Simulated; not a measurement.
BP:
```yaml
crystal:
  lattice:
    - [0.00000, 2.26832, 2.26832]
    - [2.26832, 0.00000, 2.26832]
    - [2.26832, 2.26832, 0.00000]
  atoms:
    - { symbol: P, position: [0.75000, 0.75000, 0.75000] }
    - { symbol: B, position: [0.00000, 0.00000, 0.00000] }
```

Relaxed with r²SCAN.

Problem. Give charges and volumes of the independent atoms from Bader basins, r²SCAN (plane waves, PAW).

Solution. 

```
atom  Bader charge (e)  Bader volume (Å³)
----  ----------------  -----------------
P1               -0.64               16.9
B2               +0.64                6.5
```

Space group F-43m (zinc blende). The cell was relaxed with r²SCAN under the symmetry of its start.

Potentials: the later of the program's two PAW sets.
